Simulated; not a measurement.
An input:

Input:
```yaml
crystal:
  lattice:
    - [1.5836846178, 0.9143407404, 5.5856085398]
    - [-1.5836846178, 0.9143407404, 5.5856085398]
    - [0.0, -1.8286814808, 5.5856085398]
  atoms:
    - { symbol: Sc, position: [0.5, 0.5, 0.5] }
    - { symbol: Cu, position: [0.0, 0.0, 0.0] }
    - { symbol: O, position: [0.893283196, 0.893283196, 0.893283196] }
    - { symbol: O, position: [0.106716804, 0.106716804, 0.106716804] }
kpoints:
  mp_grid: { grid: [10, 10, 10] }
basis: { xc_grid: 2 }
hamiltonian:
  xc: lda
  pseudopotentials: { kind: paw }
scf:
  occupations: { method: gaussian, width: 0.01 }
relax:
  f_tol: 0.002
  max_steps: 60
  cell: { stress_tol: 0.015 }
output: { eigenvalues: true }
```

Question: How many symmetry operations and irreducible k-points will the run report?

Answer: 12 operations, 116 of 1000 k-points.

Question: With a cutoff of 420 eV, how many plane waves at Γ?

Answer: 961.

It took very roughly 11 core-seconds on shared server cores.

Space group R-3m. The first step of the workflow began from a Materials Project structure, measured or hypothetical; the Crystallography Open Database files this formula in space group No. 166, but the cells were not matched. Whether it is the stable phase at ambient conditions was not checked. The cell was relaxed with LDA under the symmetry of its start; its stability against distortions is not shown here. The run is not spin-polarised. No Hubbard U is applied.

Potentials: the later of the program's two PAW sets.

The program is a plane-wave DFT code.
